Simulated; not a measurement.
ScPd$_{3}$N (anti-perovskite, space group No. 221) under volume change, plane-wave PAW PBEsol, scaled uniformly.

```
V (Å³/atom)  E − E(relaxed) (meV/atom)  P (GPa)
-----------  -------------------------  -------
12.951                            78.9    21.61
13.378                             [?]      [?]
13.805                             7.7     5.99
14.232                             0.0     0.00
14.659                             6.9    -5.02
15.086                            26.1    -9.23
15.513                             [?]      [?]
```

**Question.** Complete the blanks.

**Answer.** 
- 13.378, E − E(relaxed) (meV/atom): 32.9
- 13.378, P (GPa): 13.12
- 15.513, E − E(relaxed) (meV/atom): 55.5
- 15.513, P (GPa): -12.75

**Question.** What does a third-order Birch–Murnaghan fit give for V₀, B₀ and B′?

**Answer.** V₀ = 14.23 Å³/atom, B₀ = 182 GPa, B′ = 4.8.

Space group Pm-3m (anti-perovskite). The start of the workflow was typed in or built on a structure type; neither database checked (COD, Materials Project) lists it. Its standing as an ambient phase is unchecked. The cell was relaxed with PBEsol under the symmetry of its start; phonons show weakly imaginary modes. The run is not spin-polarised.

Potentials: the earlier of the program's two PAW sets. The files were generated under PBE; for other functionals the program regenerates the frozen cores, and for LDA and PBEsol the local potential too.
